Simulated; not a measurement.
## Computed properties of Mg

Mg:
```
CELL_PARAMETERS angstrom
      5.06835     0.00000     0.00000
     -2.53418     4.38932     0.00000
      0.00000     0.00000     3.07263
ATOMIC_POSITIONS crystal
  Mg 0.00000 0.00000 0.00000
  Mg 0.33333 0.66667 0.50000
  Mg 0.66667 0.33333 0.50000
```

Space group P6/mmm (No. 191); conventional cell a = 5.0684 Å, b = 5.0684 Å, c = 3.0726 Å, α = 90.00°, β = 90.00°, γ = 120.00°.

Method: PBEsol (plane waves, PAW). Structure relaxed to zero pressure with the same functional. Other levels are named where they apply.

**Cell and energy**

```json
{
  "volume_per_atom": "22.79 Å³",
  "density": "1.77 g/cm³"
}
```

**Electronic structure**

```json
{
  "electronic_character": "metallic (no gap)",
  "Density of states at the Fermi level": "0.42 states/eV per atom (mean over ±0.08 eV)"
}
```

**Mechanics**

```json
{
 "Bulk modulus (Birch–Murnaghan fit)": "35.5 GPa",
 "Pressure derivative B′": "4.0",
 "Elastic constants (relaxed ions, GPa)": "C11 = 63.1, C12 = 31.9, C13 = 13.1, C33 = 77.0, C44 = 6.0",
 "mechanical_stability": "stable (all eigenvalues of C positive)",
 "hill_bulk_and_shear_moduli": "35.5 and 12.7 GPa",
 "Young's modulus": "34.0 GPa",
 "Poisson's ratio": "0.34",
 "debye_temperature_from_the_elastic_constants": "316 K"
}
```

**Phonons**

```json
{
  "highest_zone_centre_frequency": "251 cm⁻¹",
  "zone_centre_stability": "unstable, softest mode 90i cm⁻¹"
}
```

A made-up cell: these elements were put on the sites of a structure type; the Crystallography Open Database copy checked does not list it. It is not the phase usual at ambient conditions (space group No. 194). The PBEsol relaxation kept the symmetry of its start. As this level gives no gap, shear constants depend on the k-mesh and smearing (Fermi–Dirac, 0.1 eV here). As this level gives no gap, phonon frequencies hold no LO–TO term and depend on the k-mesh and smearing (Fermi–Dirac, 0.1 eV here). Axis ratios of metals converge slowly with the k-mesh, so a and c are less sure than the volume.

Potentials: the earlier of the program's two PAW sets. The files were generated under PBE; for other functionals the program regenerates the frozen cores, and for LDA and PBEsol the local potential too.
